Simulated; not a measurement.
Se in space group P3_221 (No. 154; Se on 3b) at seven volumes, r²SCAN (plane waves, PAW), shape and atoms relaxed at each. One row is withheld.

| V (Å³/atom) | P (GPa) |
|---|---|
| 26.619 | 1.20 |
| 27.497 | 0.69 |
| 28.374 | 0.30 |
| 29.252 | 0.00 |
| 30.130 | -0.23 |
| 31.007 | ? |
| 31.885 | -0.50 |

**Question.** Fit the shown pressures and predict the withheld one.

**Answer.** P = (3/2)B₀(x^(7/2) − x^(5/2))[1 + (3/4)(B′ − 4)(x − 1)] with x = (V₀/V)^(2/3). Least squares on the six rows gives V₀ = 29.247 Å³/atom, B₀ = 8.6 GPa, B′ = 8.69. At V = 31.007, x = 0.9618 and P = -0.39 GPa. The run itself gave -0.40 GPa.

The workflow started from an entry of the Crystallography Open Database (COD), which files this formula under 4 space groups. This is trigonal selenium, the phase usual at ambient conditions; space group No. 152 describes its mirror image, with the same energy and pressures. The cell was relaxed with r²SCAN under the symmetry of its start; its stability against distortions is not shown here. A crystal of weakly bound chains computed without a dispersion correction: the cell and the soft elastic constants depend strongly on that.

Potentials: the later of the program's two PAW sets.
